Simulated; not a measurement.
CdI$_{2}$ in space group P-3m1 (No. 164; Pearson symbol hP9) at seven volumes, plane-wave PAW LDA, shape and atoms relaxed at each. One row is withheld.

| V (Å³/atom) | P (GPa) | gap on the k-mesh (eV) |
|---|---|---|
| 30.361 | 2.78 | 1.79 |
| 31.362 | 1.60 | 1.87 |
| 32.362 | 0.67 | 1.94 |
| 33.363 | 0.00 | 2.01 |
| 34.364 | -0.48 | 2.06 |
| 35.365 | -0.74 | 2.10 |
| 36.366 | ? | ? |

### Question
Fit the shown pressures and predict the withheld one.

### Answer
P = (3/2)B₀(x^(7/2) − x^(5/2))[1 + (3/4)(B′ − 4)(x − 1)] with x = (V₀/V)^(2/3). Least squares on the six rows gives V₀ = 33.380 Å³/atom, B₀ = 18.3 GPa, B′ = 10.79. At V = 36.366, x = 0.9445 and P = -0.95 GPa. The run itself gave -0.88 GPa.

### Question
Do the same for the gap.

### Answer
A parabola in y = ln(V/V₀) gives E_g = 2.01 + (1.9)y + (-4)y² eV; at y = 0.0857 that is 2.14 eV. The run gave 2.15 eV.

The workflow started from a Materials Project entry (that database holds measured and hypothetical structures alike); the Crystallography Open Database files this formula in space group No. 164, but the cells were not matched. Whether it is the stable phase at ambient conditions was not checked. The cell was relaxed with LDA under the symmetry of its start; whether a distortion lowers the energy is not shown. A crystal of weakly bound layers computed without a dispersion correction: the cell and the soft elastic constants depend strongly on that. Scalar-relativistic: spin–orbit coupling is off unless named, which matters more the heavier the elements.

Potentials: the later of the program's two PAW sets.
